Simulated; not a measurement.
YTe (space group P-6m2)

```yaml
crystal:
  lattice:
    - [4.04493, 0.00000, 0.00000]
    - [-2.02246, 3.50301, 0.00000]
    - [0.00000, 0.00000, 3.99885]
  atoms:
    - { symbol: Y, position: [0.00000, 0.00000, 0.00000] }
    - { symbol: Te, position: [0.33333, 0.66667, 0.50000] }
```

This relaxed cell (volume V₀) is scaled evenly in all directions, its shape held. Symmetry pins the atoms to their sites.

Calculation: PBEsol (plane waves to 420 eV, PAW, scalar-relativistic). k mesh 13×13×12 (Γ-centred), Fermi-Dirac smearing 0.05 eV. E stands for the smeared free energy. Stress and pressure are positive under compression. With the shape held, the modulus is that of even scaling; a crystal free to change shape is softer. Spin-orbit coupling is left out, though Te is heavy. This structure of YTe comes from the Materials Project and wasn't matched to a measured cell, so whether it has been observed is unchecked; the measured ambient cells at hand have space group No. 225. YTe is run without spin polarisation. YTe was relaxed with its symmetry unable to fall. ΔE is measured from the relaxed starting cell. The last digit holds for this mesh only.

```tsv
V (Å³/atom)	ΔE (meV/atom)
23.798	207.2
24.931	withheld
26.064	44.3
27.197	10.3
28.331	0.0
29.464	8.9
30.597	33.3
31.730	70.2
32.864	117.2
```

Task: Fit a third-order Birch-Murnaghan form (E₀, V₀, B₀, B₀′ free) to the given rows and predict ΔE at V = 24.931.

Result: Least squares on the 8 given rows: ΔE = E₀ + (9V₀B₀/16)·y²·[2 + (B₀′ − 4)y], y = (V₀/V)^(2/3) − 1, with V₀ = 28.332 Å³/atom, B₀ = 67.31 GPa (160.2 GPa = 1 eV/Å³; the term in eV is multiplied by 1000), B₀′ = 4.29, E₀ = 0.06 meV/atom; root-mean-square residual 0.04 meV/atom. At 24.931 the fit gives 107.5 meV/atom; the calculation gives 107.6 meV/atom, so the interpolation is off by -0.1 (-0.1 %). For the pressure the fit gives 11.3 GPa against the computed 11.3 GPa.

(A scan under strain: stresses follow from slopes of the energy per volume, elastic moduli from its curvatures.)
